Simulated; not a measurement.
AgAt (space group Fm-3m, from a cell of AgI)

The computed numbers are results of PBE, scalar-relativistic (no spin polarisation) in a plane-wave PAW code at 600 eV, 10×10×10 k-mesh, Gaussian smearing of 0.05 eV. The datasets are the program's generated set soft_2.

```xyz
2
Lattice="0.0000 3.1550 3.1550 3.1550 0.0000 3.1550 3.1550 3.1550 0.0000" Properties=species:S:1:pos:R:3 pbc="T T T"
Ag    0.0000    0.0000    0.0000
At    3.1550    3.1550    3.1550
```

The start was a prototype's sites filled with these elements, not a measured cell.

The cell has space group Fm-3m (read at 0.01 Å). In it the stress is 0.02, 0.02, 0.02, 0.00, 0.00, 0.00 GPa and the largest force component 0.000 eV/Å. Each change below starts from this cell, without further relaxation. Stress is in GPa, positive in compression, in the order xx, yy, zz, yz, xz, xy; energies are counted from the cell above and are free energies with the smearing's entropy, which match forces and stress in a metal.

Q: What happens when atom 2 (At) is moved by 0.12 Å along z?

A: The energy changes by 4.6 meV per cell, and the force on it along the shift is -0.083 eV/Å (−F/u = 0.69 eV/Å²). Stress: 0.01, 0.01, 0.46, 0.00, 0.00, 0.00.
| atom | Fx (eV/Å) | Fy | Fz |
| --- | --- | --- | --- |
| Ag1 | 0.000 | 0.000 | 0.083 |
| At2 | 0.000 | 0.000 | -0.083 |
In a harmonic crystal the energy would rise by −½F·u = ½ × 0.69 × 0.12² eV = 5.0 meV, close to the run's value; the rest is anharmonic or numerical.

Q: What happens when atom 1 (Ag) is moved by 0.08 Å along z?

A: The energy changes by 2.0 meV per cell, and the force on it along the shift is -0.051 eV/Å (−F/u = 0.63 eV/Å²). Stress: 0.02, 0.02, 0.21, 0.00, 0.00, 0.00.
```
atom  Fx (eV/Å)     Fy      Fz
 Ag1      0.000  0.000  -0.051
 At2      0.000  0.000   0.051
```
In a harmonic crystal the energy would rise by −½F·u = ½ × 0.63 × 0.08² eV = 2.0 meV, close to the run's value; the rest is anharmonic or numerical.

Q: What stress follows from an engineering strain of 1 % in zz, atoms carried along?

A: -0.22, -0.22, -0.45, 0.00, 0.00, 0.00 GPa; the energy changes by 0.8 meV per cell.
The change of the stress over the strain gives a clamped-atom stiffness of about 47 GPa for this component, a secant value that lies under the elastic constant in tension and over it in compression, by several per cent for each per cent of strain.

Q: A single strain component, atoms carried along, gave the stress -0.44, -0.85, -0.44, 0.00, 0.00, 0.00. Which component, and about how large?

A: An engineering strain of 2 % in yy; the energy changes by 3.4 meV per cell.

Q: All atoms and the cell are disturbed at random:
```xyz
2
Lattice="-0.0258 3.1814 3.1666 3.1184 0.0165 3.1243 3.1346 3.1554 0.0003" Properties=species:S:1:pos:R:3 pbc="T T T"
Ag    0.0042    0.0526    0.0303
At    3.1094    3.1241    3.1153
```
Give the energy change, the stress and the forces.

A: 5.7 meV per cell; stress 0.31, 0.47, 0.38, -0.16, 0.12, 0.02 GPa.
```
atom  Fx (eV/Å)      Fy      Fz
 Ag1     -0.004  -0.066  -0.043
 At2      0.004   0.066   0.043
```

Q: All atoms and the cell are disturbed at random:
```
CELL_PARAMETERS angstrom
0.00833 3.12333 3.12692
3.21364 -0.01821 3.15347
3.18982 3.12605 0.00561
ATOMIC_POSITIONS crystal
Ag 0.00951 0.99479 0.98759
At 0.49049 0.50521 0.51241
```
Give the energy change, the stress and the forces.

A: 3.9 meV per cell; stress 0.00, 0.20, 0.18, 0.07, -0.07, 0.03 GPa.
| atom | Fx (eV/Å) | Fy | Fz |
| --- | --- | --- | --- |
| Ag1 | 0.040 | 0.013 | -0.017 |
| At2 | -0.040 | -0.013 | 0.017 |

Spin–orbit coupling, which matters for such heavy elements, is left out. The cutoff lies a little under the one recommended for one of the datasets.

Cost: 7 timed runs behind this (PBE single point; inputs of 2 atoms) needed 14 s to 2 min of wall time each (median 23 s), on 2 threads (processor not recorded). The program was a development build.
